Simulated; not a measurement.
FeBiO₃ in space group P4mm (No. 99; Bi on 1b, Fe on 1a, O on 2c, O on 1a), PBEsol (plane waves, PAW), all energies at zero smearing, with the estimated change up to a 700 eV cutoff added, with one set of potentials and settings (totals compare only within such a set). Cell of 10 atoms (2 Bi, 2 Fe, 6 O): -36749.012 eV.

| element | reference phase | E (eV/atom) |
|---|---|---|
| Bi | R-3m, 2 atoms in the cell | -12244.4675 |
| Fe | Im-3m, 1 atoms in the cell, spin-polarised | -4448.8575 |
| O | C2/m, 4 atoms in the cell, spin-polarised | -558.3609 |

Formation energy per atom, worked out: (-36749.012 − 2×(-12244.4675) − 2×(-4448.8575) − 6×(-558.3609))/10 = -1.220 eV/atom (-118 kJ per mol of atoms), at 0 K, without zero-point energy or fitted corrections.

The start of the workflow was typed in or built on a structure type; the Crystallography Open Database copy checked does not list it. It is not the phase usual at ambient conditions (space group No. 161). The PBEsol relaxation kept the symmetry of its start, as lowered by the spin order; its stability against distortions is not shown here. Magnetic state: antiferromagnetic, chosen from 5 collinear starts compared on coarse meshes (ties went to the first, and starts can fall back to one state), not a proven ground state. No Hubbard U is applied. The references are the lowest solids computed at this level, not always the standard phases (solids in place of the gases). Spin–orbit coupling is left out wherever it is not named.

Potentials: the earlier of the program's two PAW sets. The files were generated under PBE; for other functionals the program regenerates the frozen cores, and for LDA and PBEsol the local potential too.
